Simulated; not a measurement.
SrO$_{2}$ (space group I4/mmm)

```yaml
crystal:
  lattice:
    - [-1.73775, 1.73775, 3.23088]
    - [1.73775, -1.73775, 3.23088]
    - [1.73775, 1.73775, -3.23088]
  atoms:
    - { symbol: Sr, position: [0.00000, 0.00000, 0.00000] }
    - { symbol: O, position: [0.38711, 0.38711, 0.00000] }
    - { symbol: O, position: [0.61289, 0.61289, 0.00000] }
```

The slice is a (100) plane (indices of the conventional cell) through the point (0.387, 0.387, 0.000) (fractional), spanned by u = [101] and v = [110] in vectors of this cell: u (3.48 Å) and v (6.46 Å, at 90° to u). It covers one period; positions are fractions (u, v).

Computed with LDA (plane waves to 420 eV, PAW, scalar-relativistic). k mesh 13×13×13. Inside the PAW spheres the values are not all-electron values, and peaks at nuclei hang on which shells count as valence. SrO2 was relaxed with its symmetry unable to fall.

Q: What is the valence density on the shortest O–O line in this plane (1.46 Å), at its midpoint?

A: 1.90 e/Å³.

Q: What is the ELF at the midpoint of the shortest O–O line in this plane (1.46 Å)?

A: 0.7.

Q: The ELF has a maximum in the middle third of the O–O line. Where, and how high?

A: 0.69, 0.7 Å from O.

Q: Predict the map of the electrostatic potential energy of an electron, from the cell's mean on the slice.

A: 
```
|xxxxxx7799998888999988xxxx|
|xx001188999999999999881100|
|22556699999999999999886644|
|33446677889999999988775544|
|00001144668899998866441100|
|00000000446677776644000000|
|00000000004466664400000000|
|xxxx00000033555533000000xx|
|xxxxxx0000114444110000xxxx|
|xxxxxx0000224444220000xxxx|
|xxxx00000033555533000000xx|
|00000000115577775522000000|
|00000011557788887755110000|
|11113366778899998877663311|
|44446688999999999999886644|
|00007799999999999999997700|
|xxxx00889999999999998800xx|
|xxxxxx7799888888889977xxxx|
|xxxxxx6688776666778866xxxx|
|xxxx00557766555566775500xx|
|00001155665555555566552200|
|xx000055666655556666550000|
|xxxxxx5577776666777755xxxx|
|xxxxxx6688887777888866xxxx|
```
Scale: ten equal steps from 3.00 (start of '0') to 11.14 (end of '9'), in the order '0123456789'. Values: electrostatic potential energy of an electron, from the cell's mean, in eV. The map has 13 points along u (two characters each, u = 0 at the left) and 24 along v (v = 0 in the bottom row). Points within 0.6 Å of a nucleus are blanked (x), as the pseudised field means little there. Values under 3 eV are set to 3. The zero, the cell's mean, hangs on the PAW cores.
